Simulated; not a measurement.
# How far is this Sr3Bi from the hull?

Computed with DFT PBE, scalar-relativistic, plane waves, PAW. Settings: cutoff 420 eV, Γ-centred meshes spaced at most about 0.3 Å⁻¹, and about 0.25 Å⁻¹ or finer for metals (2π included), Gaussian smearing. No spin polarisation.

Formation energies are uncorrected and refer to the elements' standard structures at the same level.

All energies are static (0 K, no zero-point motion). Spin–orbit coupling, which can matter for Bi, is left out.

The competitors are the elements and 7 reference phases of this chemical system (from databases or known types: Sr11Bi10, Sr2Bi, Sr2Bi3, Sr3Bi, Sr4Bi3, Sr5Bi3, SrBi3), relaxed at the same level; other known phases may be missing.

The candidate was reached from: random cell.

Space group P-62m (No. 189). a = 7.505 Å, b = 7.505 Å, c = 4.566 Å, α = 90.00°, β = 90.00°, γ = 120.00°
```json
{"atom": "Sr", "site": "3g", "symmetry": "m2m", "x": "0.6716", "y": "0.0000", "z": "0.5000"}
{"atom": "Bi", "site": "1a", "symmetry": "-62m", "x": "0.0000", "y": "0.0000", "z": "0.0000"}
```

Problem. Is it stable, and against what?

Solution. Not stable. Its formation energy is -0.293 eV/atom. The lowest competing mixture at this composition is this:

```json
{"phase": "Sr", "space group": "-", "source": "element", "share of atoms": "0.3333", "ΔE_f (eV/atom)": "0.000"}
{"phase": "Sr5Bi3", "space group": "P6_3/mcm (No. 193)", "source": "Materials Project", "share of atoms": "0.6667", "ΔE_f (eV/atom)": "-0.887"}
```

The mixture lies at -0.591 eV/atom, and the candidate lies 0.30 eV/atom above it. The candidate matches no cell in the subsets of the Crystallography Open Database and the Materials Project at hand. A phase this far over the hull is unlikely to be made.
